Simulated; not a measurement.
In DFT-PBEsol with PAW potentials, K2PdBr4 in the tetragonal phase (P4/mmm; K on 2e, Pd on 1a, Br on 4j) relaxes to a = 7.343 Å, c = 4.293 Å. Pd has 4 nearest neighbours from 2.43 Å (square planar). Its formation energy from the elements is -1.16 eV/atom, with no fitted shifts.

It is gapped at this level: 1.18 eV (indirect). The valence maximum lies at X and the conduction minimum at M. HSE06 on the same cell gives 2.61 eV. Gap from PBEsol with spin–orbit coupling: 1.09 eV. Electrons at the band edge weigh 0.52, 0.52, 5.4 mₑ (principal values). The hole mass is 1.8, 3.8, 9.3 mₑ (principal values).

The bulk modulus is 122 kbar. The relaxed-ion elastic constants in GPa are C11 = 27.0, C12 = 4.7, C13 = 6.4, C33 = 20.3, C44 = 6.0, C66 = 5.2. The elastic constants imply a Debye temperature near 143 K. Perturbation theory gives ε∞ = 3.47 (xx = yy), 2.63 (zz). Born charges are K +1.18, Pd +0.43, Br -0.70 e. Bader charges are K +0.83, Pd +0.34, Br -0.50 e.

The first step of the workflow began from a Materials Project structure, measured or hypothetical; the Crystallography Open Database files this formula in space group No. 123, but the cells were not matched. Its standing as an ambient phase is unchecked. Symmetry was held in the PBEsol relaxation; its stability against distortions is not shown here. The run is not spin-polarised. The references are the lowest solids computed at this level, not always the standard phases. Spin–orbit coupling is left out wherever it is not named.

Potentials: the later of the program's two PAW sets.
